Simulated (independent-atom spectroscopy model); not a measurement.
**X-ray reflectivity of CuO / SrTiO₃**

Model calculation of the specular X-ray reflectivity by Parratt recursion with Névot-Croce roughness and Henke factors; no beam divergence or background; θ is the grazing angle of incidence, not 2θ. Photon energy 8047.8 eV; layers from the top.

| layer | density (g/cm³) | thickness (nm) | roughness of its top (nm) |
| --- | --- | --- | --- |
| CuO | 5.66 | 10.7 | 0.49 |
| SrTiO₃ | 5.12 | substrate | 0.83 |

```
θ (°)  log₁₀ R
  0.1    -0.01
 0.15    -0.01
  0.2    -0.01
 0.25    -0.02
  0.3    -0.06
 0.35    -0.62
  0.4    -1.13
 0.45    -1.54
  0.5    -1.85
 0.55    -2.04
  0.6    -2.18
 0.65    -2.32
  0.7    -2.48
 0.75    -2.67
  0.8    -2.84
 0.85    -3.00
  0.9    -3.11
 0.95    -3.20
    1    -3.29
 1.05    -3.39
  1.1    -3.50
 1.15    -3.63
  1.2    -3.76
 1.25    -3.87
  1.3    -3.96
 1.35    -4.03
  1.4    -4.11
 1.45    -4.19
  1.5    -4.29
 1.55    -4.40
  1.6    -4.50
 1.65    -4.60
  1.7    -4.68
 1.75    -4.76
  1.8    -4.83
 1.85    -4.92
  1.9    -5.01
 1.95    -5.10
    2    -5.19
 2.05    -5.28
  2.1    -5.37
 2.15    -5.45
  2.2    -5.53
 2.25    -5.61
  2.3    -5.70
 2.35    -5.79
  2.4    -5.88
 2.45    -5.97
  2.5    -6.06
 2.55    -6.14
  2.6    -6.23
 2.65    -6.32
  2.7    -6.41
 2.75    -6.50
  2.8    -6.59
 2.85    -6.68
  2.9    -6.77
 2.95    -6.86
    3    -6.95
 3.05    -7.04
```

The reflectivity stays below one half from 0.35° on. Away from its ends the grid shows no minima deeper than 0.02 in log₁₀ R, and log₁₀ R is -7.0 at 3.05°.
